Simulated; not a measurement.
AlN:
```
AlN
1.0
    0.00000     2.01881     2.01881
    2.01881     0.00000     2.01881
    2.01881     2.01881     0.00000
Al N
1 1
Direct
  0.00000   0.00000   0.00000
  0.50000   0.50000   0.50000
```

Relaxed with r²SCAN.

Q: Give charges and volumes of the independent atoms from Bader basins, DFT-r²SCAN with PAW potentials.

A: 

| atom | Bader charge (e) | Bader volume (Å³) |
|---|---|---|
| Al1 | +2.54 | 3.2 |
| N2 | -2.54 | 13.2 |

Space group Fm-3m (rock salt). This is a known high-pressure phase of the composition, computed here at zero pressure and temperature. Symmetry was held in the r²SCAN relaxation; whether a distortion lowers the energy is not shown. The volume moved by -17 % from the start of the relaxation, a trigonal cell of lower symmetry that relaxed into rock salt.

Potentials: the later of the program's two PAW sets.
